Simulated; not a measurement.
Input:

C:
```
CELL_PARAMETERS angstrom
      3.79469     0.00000     0.00000
      0.00000     3.79469     0.00000
      0.00000     0.00000     3.79469
ATOMIC_POSITIONS crystal
  C  0.25000 0.00000 0.50000
  C  0.75000 0.00000 0.50000
  C  0.00000 0.50000 0.25000
  C  0.00000 0.50000 0.75000
  C  0.50000 0.25000 0.00000
  C  0.50000 0.75000 0.00000
  C  0.00000 0.00000 0.00000
  C  0.50000 0.50000 0.50000
```

This is the LDA-relaxed structure.

### Question
All from LDA in a plane-wave PAW code, unless another level is named. Give the electronic character.

### Answer
metallic (no gap).

### Question
Give the density of states at the Fermi level.

### Answer
0.40 states/eV per atom (mean over ±0.08 eV).

Space group Pm-3n (A15 (β-W type)). A made-up cell: these elements were put on the sites of a structure type; neither database checked (COD, Materials Project) lists it. It is not the phase usual at ambient conditions (space group No. 194, 227). The LDA relaxation kept the symmetry of its start. At this level the phase is dynamically unstable (imaginary phonons). A crystal of weakly bound molecules computed without a dispersion correction: the cell and the soft elastic constants depend strongly on that.

Potentials: the earlier of the program's two PAW sets. The files were generated under PBE; for other functionals the program regenerates the frozen cores, and for LDA and PBEsol the local potential too.
